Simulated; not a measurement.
SnS in space group Pnma (No. 62; Sn on 4c, S on 4c), DFT-PBEsol with PAW potentials, all energies at zero smearing, with the estimated change up to a 700 eV cutoff added, with one set of potentials and settings (totals compare only within such a set). Cell of 8 atoms (4 Sn, 4 S): -27342.541 eV.

```csv
element,reference phase,E (eV/atom)
Sn,"I4_1/amd, 2 atoms in the cell",-5949.7830
S,"Fddd, 32 atoms in the cell",-884.8920
```

Formation energy per atom, worked out: (-27342.541 − 4×(-5949.7830) − 4×(-884.8920))/8 = -0.480 eV/atom (-46 kJ per mol of atoms), at 0 K, without zero-point energy or fitted corrections.

The PBEsol relaxation kept the symmetry of its start; of distortions, only those at the zone centre were tested. The volume moved by 38 % from the start of the relaxation. The references are the lowest solids computed at this level, not always the standard phases. Spin–orbit coupling is left out wherever it is not named.

Potentials: the later of the program's two PAW sets.
